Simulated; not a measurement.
Problem. Ca (bcc (W type), Im-3m) is relaxed with LDA (plane waves, PAW). What lattice parameters of the conventional cell result?

Solution. a = 4.216 Å.

This is a known high-temperature phase of the composition, computed here at zero pressure and temperature. The cell was relaxed with LDA under the symmetry of its start; whether a distortion lowers the energy is not shown.

Potentials: the earlier of the program's two PAW sets. The files were generated under PBE; for other functionals the program regenerates the frozen cores, and for LDA and PBEsol the local potential too.
